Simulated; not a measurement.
MgZnO$_{2}$:
```xyz
4
Lattice="1.4842 0.8569 4.8063 -1.4842 0.8569 4.8063 0.0000 -1.7138 4.8063" Properties=species:S:1:pos:R:3 pbc="T T T"
Mg     0.0000     0.0000     0.0000
Zn     0.0000     0.0000     7.2094
O      0.0000     0.0000     3.6342
O      0.0000     0.0000    10.7846
```

Relaxed with LDA. Special points in fractions of this cell's reciprocal vectors: Γ (0.000, 0.000, 0.000); T (0.500, 0.500, 0.500); H2 (0.812, 0.188, 0.500); H0 (0.500, -0.188, 0.188); L (0.500, 0.000, 0.000); S0 (0.344, -0.344, 0.000); S2 (0.656, 0.000, 0.344); F (0.500, 0.000, 0.500).

List the band energies nearest the valence-band maximum at these points for LDA (plane waves, PAW).

In eV from the valence-band maximum; about four levels below and three above (degenerate sets whole), none deeper than 8.9 eV; points with the same levels are listed once.

| k | below | above |
|---|---|---|
| Γ | -0.82 -0.82 -0.77 -0.35 -0.35 | 2.88 6.57 11.58 |
| T | -1.22 -1.22 0.00 0.00 | 5.16 6.02 12.10 |
| H2 | -2.72 -2.72 -0.98 -0.75 | 7.76 9.33 9.50 |
| L | -2.95 -1.94 -1.20 -0.64 | 7.35 8.23 10.81 |
| S0 | -2.98 -2.56 -0.98 -0.78 | 7.84 9.38 9.53 |
| F | -2.31 -2.24 -0.25 -0.14 | 6.44 6.59 10.01 |

Space group R-3m. The first step of the workflow began from a Materials Project structure, measured or hypothetical; the Crystallography Open Database copy checked does not list it. With Mg and Zn taken as one species the cell has the higher symmetry Fm-3m, so it may be an ordered model of a mixed-site phase. Its standing as an ambient phase is unchecked. The cell was relaxed with LDA under the symmetry of its start; of distortions, only those at the zone centre were tested.

Potentials: the later of the program's two PAW sets.
